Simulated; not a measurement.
**BaThO3, relaxation**

Run with:

```bash
dft run input.yaml --threads 2 --pin off --max-ram 2560MiB --backend cpu --events-out ev --progress --plain --runs-dir out
```

The input file (plane waves):

```yaml
crystal:
  lattice:
    - [4.455155, 0.0, 0.0]
    - [0.0, 4.455155, 0.0]
    - [0.0, 0.0, 4.455155]
  atoms:
    - { symbol: Ba, position: [0.0, 0.0, 0.0] }
    - { symbol: Th, position: [0.5, 0.5, 0.5] }
    - { symbol: O, position: [0.5, 0.5, 0.0] }
    - { symbol: O, position: [0.0, 0.5, 0.5] }
    - { symbol: O, position: [0.5, 0.0, 0.5] }
  symmetry: { tolerance: 0.0003 }
kpoints:
  mp_grid: { grid: [6, 6, 6], shift: [0, 0, 0] }
magnetization:
  spin_polarized: false
scf:
  occupations: { method: fermi_dirac }
  lower_state_search: "off"
hamiltonian:
  pseudopotentials: { kind: paw }
  xc: r2scan
basis:
  ecutwfc: 500
  fft_grid_basis: typed
relax:
  max_steps: 40
  cell: { p_target: 0.0 }
output:
  forces: true
  stress: true
  eigenvalues: true
  bader: true
  populations: true
  elf: true
  write_potential: true
  volumetric_format: npy
  dos:
    e_range: [-12, 8]
    de: 0.05
    projected: { site_lists: { Ba: [Ba], O: [O], Th: [Th] } }
checkpoint:
  read: saved_state
```

Origin of the cell: a database entry, scaled a little.

The smearing width isn't typed, so it takes its default of 0.1 eV.

The saved state is a converged single point of the same cell.

Steps («new basis» is an SCF on plane waves selected anew at the same cell):

```csv
step,ΔF (meV/atom),max force component (eV/Å),P (GPa),volume (Å³),SCF iterations,step was
1,0.0,0.000,11.11,88.43,5,accepted
2,-18.9,0.000,-6.66,102.00,7,accepted
3,-46.4,0.000,-0.88,96.45,6,accepted
4,-46.8,0.000,0.09,95.66,5,accepted
5,-46.8,0.000,0.00,95.73,4,accepted
6,-47.3,0.000,-0.01,95.73,6,new basis
```

Before:

Space group Pm-3m (No. 221); the run's cell has a = 4.455 Å, b = 4.455 Å, c = 4.455 Å, α = 90.00°, β = 90.00°, γ = 90.00°. Shortest distances: O–Th 2.23 Å, Ba–O 3.15 Å, O–O 3.15 Å.

The relaxed structure.

Space group Pm-3m (No. 221); the run's cell has a = 4.575 Å, b = 4.575 Å, c = 4.575 Å, α = 90.00°, β = 90.00°, γ = 90.00°. Shortest distances: O–Th 2.29 Å, Ba–O 3.23 Å, O–O 3.23 Å.

```yaml
crystal:
  lattice:
    - [4.57452, 0.00000, 0.00000]
    - [0.00000, 4.57452, 0.00000]
    - [0.00000, 0.00000, 4.57452]
  atoms:
    - { symbol: Ba, position: [0.00000, 0.00000, 0.00000] }
    - { symbol: Th, position: [0.50000, 0.50000, 0.50000] }
    - { symbol: O, position: [0.50000, 0.50000, 0.00000] }
    - { symbol: O, position: [0.00000, 0.50000, 0.50000] }
    - { symbol: O, position: [0.50000, 0.00000, 0.50000] }
```

| Item | Value |
| --- | --- |
| Free energy lowered by | 47.3 meV/atom |
| Volume change | 8.26 % |
| Final pressure | -0.01 GPa |
| Relaxation steps listed | 6 |
| Gap on the mesh | 3.69 eV |

Caveats: no spin-orbit coupling, though heavy elements are present; the relaxation held the start's symmetry, so the end may be a saddle point.

Time: 41 s on 2 threads of Arm Neoverse V2, on a shared host, peak memory 0.64 GiB, from a saved density.
